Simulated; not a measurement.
MgCdS₂ in space group P3m1 (No. 156; Cd on 1b, S on 1b, Mg on 1c, S on 1c), the unnamed program at the PBEsol level (PAW), all energies at zero smearing, with the estimated change up to a 700 eV cutoff added, with one set of potentials and settings (totals compare only within such a set). Cell of 4 atoms (1 Cd, 2 S, 1 Mg): -11870.062 eV.

| element | reference phase | E (eV/atom) |
|---|---|---|
| Cd | P6_3/mmc, 2 atoms in the cell | -8184.1338 |
| S | Fddd, 32 atoms in the cell | -884.8925 |
| Mg | P6_3/mmc, 2 atoms in the cell | -1912.0525 |

Formation energy per atom, worked out: (-11870.062 − 1×(-8184.1338) − 2×(-884.8925) − 1×(-1912.0525))/4 = -1.023 eV/atom (-99 kJ per mol of atoms), at 0 K, without zero-point energy or fitted corrections.

The start of the workflow was typed in or built on a structure type; neither database checked (COD, Materials Project) lists it. Whether it is the stable phase at ambient conditions was not checked. Symmetry was held in the PBEsol relaxation; its stability against distortions is not shown here. The volume moved by 22 % from the start of the relaxation. The references are the lowest solids computed at this level, not always the standard phases.

Potentials: the earlier of the program's two PAW sets. The files were generated under PBE; for other functionals the program regenerates the frozen cores, and for LDA and PBEsol the local potential too.
